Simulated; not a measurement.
GaP:
```
CELL_PARAMETERS angstrom
      0.00000     2.72569     2.72569
      2.72569     0.00000     2.72569
      2.72569     2.72569     0.00000
ATOMIC_POSITIONS crystal
  P  0.75000 0.75000 0.75000
  Ga 0.00000 0.00000 0.00000
```

This is the r²SCAN-relaxed structure.

### Question
All from the unnamed program at the r²SCAN level (PAW), unless another level is named. Give the Bader charges.

### Answer
P -0.91, Ga +0.91 e.

Space group F-43m (zinc blende). The r²SCAN relaxation kept the symmetry of its start. Spin–orbit coupling is left out wherever it is not named.

Potentials: the later of the program's two PAW sets.
